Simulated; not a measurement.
## LaSiRu and its competing phases

Computed with DFT PBE, scalar-relativistic, plane waves, PAW. All cells share a 420 eV cutoff and Γ-centred k meshes spaced at most about 0.3 Å⁻¹ (about 0.25 or finer for metals, 2π included). No spin polarisation.

Energies over the elements count from the elements' standard structures at the same level, with no fitted energy shifts.

Temperature and zero-point effects are left out.

The competitors are the elements and 17 reference phases of this chemical system (from databases or known types, among them La5Ru2, La5Si3, La5Si4, La7Ru3, LaRu2, LaSi, LaSi2, LaSi2Ru), relaxed at the same level; other known phases may be missing.

The candidate was reached from: SrZnGe type (P-6m2).

```yaml
crystal:
  lattice:
    - [4.14625, 0.00000, 0.00000]
    - [-2.07312, 3.59076, 0.00000]
    - [0.00000, 0.00000, 4.40807]
  atoms:
    - { symbol: La, position: [0.66667, 0.33333, 0.00000] }
    - { symbol: Si, position: [0.33333, 0.66667, 0.50000] }
    - { symbol: Ru, position: [0.00000, 0.00000, 0.50000] }
```

**Question.** Where does it stand against these competitors?

**Answer.** Not the lowest form: another structure of the same formula lies lower. Its formation energy is -0.587 eV/atom. The lowest competing phase at this composition is this:

| phase | space group | source | share of atoms | ΔE_f (eV/atom) |
| --- | --- | --- | --- | --- |
| LaSiRu | P4/nmm (No. 129) | Materials Project | 1.0000 | -0.781 |

The candidate lies 194 meV/atom above this phase. The candidate matches no cell in the subsets of the Crystallography Open Database and the Materials Project at hand. It is metastable at best. Whether it is a true minimum wasn't tested by phonons.
